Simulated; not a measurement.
Relaxed TiPbO3 (tetragonal-perovskite type, space group P4mm):

```
CELL_PARAMETERS angstrom
      3.83905     0.00000     0.00000
      0.00000     3.83905     0.00000
      0.00000     0.00000     4.78148
ATOMIC_POSITIONS crystal
  Ti 0.50000 0.50000 0.48107
  Pb 0.00000 0.00000 0.04008
  O  0.50000 0.50000 0.84497
  O  0.50000 0.00000 0.36994
  O  0.00000 0.50000 0.36994
```

In this cell atom 5 (O, nearest neighbour Ti at 1.992 Å; its periodic images, 3.8 Å or more away, move with it) is moved by s along Cartesian x, unit vector (1.000, 0.000, 0.000); all other atoms and the cell stay fixed.

Computed with PBE (plane waves to 420 eV, PAW, scalar-relativistic). k mesh 7×7×6 (Γ-centred), Fermi-Dirac smearing 0.05 eV. Energies are smeared free energies. Left out: 4 of 11 points, with atoms too close for the PAW data. Spin-orbit coupling is left out, though Pb is heavy. TiPbO3 is run without spin polarisation. TiPbO3 was relaxed with its symmetry unable to fall. The zero of ΔE is the undisplaced structure.

Q: Predict the ΔE (meV/cell) at s (Å) = -0.240, -0.160, -0.080, 0.080, 0.240.

A: 
| s (Å) | ΔE (meV/cell) |
|---|---|
| -0.240 | 358 |
| -0.160 | 147 |
| -0.080 | 35 |
| 0.080 | 35 |
| 0.240 | 358 |

(A displaced cell: forces are minus the slopes of the energy, force constants its curvatures, and phonons follow from these.)
